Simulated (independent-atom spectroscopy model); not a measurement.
# LaCeSn₆: ion backscattering

Material: LaCeSn₆, density 7.597 g/cm³ (from a DFT-relaxed cell). Calculated for a thin film: kinematic factor at the mean atomic weight, Rutherford cross section in the laboratory frame with L'Ecuyer screening, area = atoms × cross section. Energy loss, isotope splitting and nuclear resonances are left out, resolution is ideal, and atoms about as light as the ion give no peak.

Conditions: 2 MeV ⁴He ions, scattering angle 120°.

```tsv
energy (keV)	assignment	relative intensity	kinematic factor	cross section (b/sr)
1808	Sn	100.0	0.9038	5.70
1834	La	21.6	0.9172	7.40
1836	Ce	22.4	0.9178	7.66
```
